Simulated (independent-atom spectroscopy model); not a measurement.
**Data sheet for LuHg from an independent-atom model**

Density 13.29 g/cm³ (from a cell in the Crystallography Open Database); formula mass 376 g/mol; mass fractions Lu 46.6 %, Hg 53.4 %.

**Photon attenuation.** Computed as the mass-weighted sum of elemental attenuation coefficients from the Elam tables.

```csv
hν (keV),μ/ρ (cm²/g),half-value layer (mm),photo (%),coherent (%),incoherent (%)
10,168.2,0.00310,97.3,2.7,0.0
15,147.9,0.00353,97.9,2.0,0.0
17.48,99.89,0.00522,97.4,2.5,0.1
20,70.80,0.00737,96.9,3.0,0.1
26.9,32.65,0.0160,95.3,4.4,0.3
54.3,5.220,0.0999,88.3,9.8,1.9
59.54,4.117,0.127,86.8,10.8,2.4
100,4.697,0.111,93.8,4.0,2.2
122.1,2.828,0.184,91.7,4.7,3.5
252,0.4949,1.05,75.2,7.3,17.4
```

**Photoelectron survey.** Simulated survey. Each area is atoms × Dirac-Hartree-Slater cross section × dipole angular factor (unpolarised light) × TPP-2M mean free path, with flat transmission and tabulated elemental binding energies, so there are no chemical shifts. The TPP-2M gap parameter is set to 0, which shortens the paths if the solid is an insulator. Listed are full shells bound by more than 14 eV, with kinetic energy above 150 eV and area above 1 % of the strongest (a doublet is listed only if both partners pass the cuts on binding and kinetic energy, and then whole if its stronger partner passes 1 %); Auger lines and the 2s levels of N, O and F are left out, and shallow levels are bands in real solids.

Conditions: photon energy 1486.7 eV, 54.7° between source and analyser.

Peaks as binding energy (eV) (assignment, relative intensity): 26.7 (Lu 5p3/2, 6.4), 33.6 (Lu 5p1/2, 3.0), 57.3 (Lu 5s, 3.2), 64.5 (Hg 5p3/2, 11.4), 83.1 (Hg 5p1/2, 4.7), 99.9 (Hg 4f7/2, 100.0), 104.0 (Hg 4f5/2, 78.5), 127.0 (Hg 5s, 4.7), 196.3 (Lu 4d5/2, 76.4), 206.1 (Lu 4d3/2, 52.7), 358.8 (Hg 4d5/2, 99.9), 359.2 (Lu 4p3/2, 39.1), 378.2 (Hg 4d3/2, 67.4), 412.4 (Lu 4p1/2, 16.1), 506.8 (Lu 4s, 13.0), 576.6 (Hg 4p3/2, 42.9), 680.2 (Hg 4p1/2, 13.8), 802.2 (Hg 4s, 11.3).

**Electron-excited X-ray lines.** Line intensities are computed for a thin foil, without absorption or detector efficiency. Only a fixed set of main lines is modelled (Kα, Kβ; from Sc Lℓ, Lη, Lα, Lβ1-4,6,15, Lγ1-3; from Gd Mα and Mβ, which are rough), and Siegbahn partners within 80 eV are merged at their weighted mean. Lines under 0.5 % are left out.

Conditions: 200 keV beam, spectrum up to 20 keV.

| energy (keV) | assignment | relative intensity |
| --- | --- | --- |
| 1.582 | Lu Mα1,2 | 100.0 |
| 1.633 | Lu Mβ | 27.8 |
| 2.195 | Hg Mα1,2 | 91.5 |
| 2.281 | Hg Mβ | 48.8 |
| 6.753 | Lu Lℓ | 2.5 |
| 7.650 | Lu Lα1,2 | 55.8 |
| 7.857 | Lu Lη | 0.65 |
| 8.607 | Lu Lβ4 | 4.7 |
| 8.709 | Lu Lβ1 | 24.1 |
| 8.722 | Hg Lℓ | 3.0 |
| 8.738 | Lu Lβ6 | 0.59 |
| 8.847 | Lu Lβ3 | 6.1 |
| 9.048 | Lu Lβ2,15 | 9.6 |
| 9.899 | Hg Lα2 | 6.0 |
| 9.989 | Hg Lα1 | 53.0 |
| 10.144 | Lu Lγ1 | 4.3 |
| 10.490 | Lu Lγ2,3 | 2.7 |
| 10.647 | Hg Lη | 0.56 |
| 11.481 | Hg Lβ6 | 0.74 |
| 11.561 | Hg Lβ4 | 2.7 |
| 11.824 | Hg Lβ1 | 20.8 |
| 11.923 | Hg Lβ2,15 | 11.1 |
| 11.992 | Hg Lβ3 | 3.0 |
| 13.830 | Hg Lγ1 | 4.1 |
| 14.158 | Hg Lγ2 | 0.68 |
| 14.262 | Hg Lγ3 | 0.84 |

**Core-loss edges.** Calculated core-loss signals from Born partial cross sections, each subshell integrated from its own tabulated edge; fine structure, white lines and giant resonances are missing. Listed are K, p, d and f edges from 35 to 3200 eV; where a pair is split by more than 0.35 of the window only the lower edge is given, and overlap of windows is ignored.

Conditions: 100 keV beam, collection semi-angle 20 mrad, window 50 eV.

```
edge (eV)  assignment  relative intensity  cross section (b)
       64       Hg O3               100.0              57500
      100     Hg N6,7                19.2              11000
      196     Lu N4,5                13.4               7730
      359       Hg N5                 1.6                922
      359       Lu N3                 2.0               1170
      577       Hg N3                0.82                474
     1589       Lu M5                0.35                198
     2024       Lu M3               0.074               42.3
     2295       Hg M5               0.077               44.1
     2847       Hg M3               0.023               13.2
```
